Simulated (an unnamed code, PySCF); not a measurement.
**Question.** Name substances whose values fall in all of these windows: orbital gap 13 to 19 eV (HF/def2-TZVPD, PySCF); atomisation energy 620 to 850 kcal/mol (CCSD(T)/CBS(cc-pVQZ,cc-pV5Z) + [CCSDT(Q) - CCSD(T)]/cc-pVDZ + core + X2C, the unnamed code).

**Answer.** This is not unique; three that fit are

| substance | orbital gap | atomisation energy | conditions |
|---|---|---|---|
| CH3BF2 (SMILES CB(F)F) | 15.56 eV | 718.5 kcal/mol | gas phase, gap at the PBE-D3(BJ)/def2-SVP geometry; atomisation energy electronic, to ground-state atoms. No spin-orbit coupling |
| C2H5N (SMILES C=NC) | 13.16 eV | 730.7 kcal/mol | gas phase, gap at the PBE0-D3(BJ)/def2-TZVP geometry; atomisation energy at the B3LYP-D3(BJ)/def2-TZVP geometry, electronic, to ground-state atoms. No spin-orbit coupling |
| C2H4O (SMILES CC=O) | 13.45 eV | 678.0 kcal/mol | gas phase, gap at the B3LYP-D3(BJ)/def2-TZVP geometry; atomisation energy electronic, to ground-state atoms. No spin-orbit coupling |

Stability and synthesis are not judged here.
